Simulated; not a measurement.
CeO2:
```
CeO2
1.0
    0.00000     2.69903     2.69903
    2.69903     0.00000     2.69903
    2.69903     2.69903     0.00000
Ce O
1 2
Cartesian
  0.00000   0.00000   0.00000
  1.34952   1.34952   1.34952
  4.04855   4.04855   4.04855
```

Relaxed with PBEsol. Special points in fractions of this cell's reciprocal vectors: Γ (0.000, 0.000, 0.000); X (0.500, 0.000, 0.500); U (0.625, 0.250, 0.625); K (0.375, 0.375, 0.750); L (0.500, 0.500, 0.500); W (0.500, 0.250, 0.750).

List the band energies nearest the valence-band maximum at these points for plane-wave PAW PBEsol with spin–orbit coupling.

In eV from the valence-band maximum; about four levels below and three above (degenerate sets whole), none deeper than 8.9 eV; points with the same levels are listed once.

```
k                    below                          above
-  -----------------------  -----------------------------
Γ  -0.64 -0.64 -0.64 -0.64  2.21 2.21 2.33 2.33 2.33 2.33
X  -0.84 -0.84 -0.66 -0.66            1.92 1.92 2.12 2.12
U  -0.80 -0.80 -0.34 -0.34            1.96 1.96 2.18 2.18
L  -0.87 -0.87 -0.75 -0.75            1.90 1.90 2.20 2.20
W  -0.78 -0.78 -0.73 -0.73            1.95 1.95 2.16 2.16
```

Space group Fm-3m (fluorite). The PBEsol relaxation kept the symmetry of its start; phonons on a q-mesh show no instability. No spin polarisation was allowed. The 4f shell is in the valence. No Hubbard U is applied.

Potentials: the later of the program's two PAW sets.
